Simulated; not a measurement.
The relaxed structure here is a generated cell of SiGe: the first start was made by placing the elements on the sites of a structure type, and the end was not matched to a known phase here, so it may be hypothetical.

The end point of a relaxation of SiGe. Level of theory: r2SCAN (plane waves to 500 eV, PAW, scalar-relativistic).

```xyz
4
Lattice="0.0000 3.2163 3.2163 3.2163 0.0000 3.2163 3.2163 3.2163 0.0000" Properties=species:S:1:pos:R:3 pbc="T T T"
Si     4.8244     4.8244     4.8244
Si     3.2163     3.2163     3.2163
Ge     0.0000     0.0000     0.0000
Ge     1.6081     1.6081     1.6081
```

Task: Determine the symmetry and give the standard cell with its independent sites.

Result: Space group Fd-3m, origin choice 1 (No. 227); a = b = c = 6.433 Å, α = β = γ = 90.00°

```json
[
 {"atom": "Si", "site": "8a", "symmetry": "-43m", "x": "0.0000", "y": "0.0000", "z": "0.0000"},
 {"atom": "Ge", "site": "8b", "symmetry": "-43m", "x": "0.5000", "y": "0.5000", "z": "0.5000"}
]
```

This is the AFLOW prototype AB_cF16_227_a_b (B32, as in NaTl).

Task: Give the shortest distances between elements (the closest pairs, up to four, under 3.6 Å).

Result: Ge–Si 2.79 Å; Si–Si 2.79 Å; Ge–Ge 2.79 Å.

The volume per atom is 16.64 Å³. The band gap is no gap (metallic). The density of states at the Fermi level is about 0.44 states/eV/atom (0.05 eV Fermi–Dirac broadening, 13×13×13 k-mesh).

No spin polarisation in the result.

The run could not lose the symmetry of its start, so the end can be a saddle point.

All atoms sit on sites fixed by symmetry, so only the cell could relax.
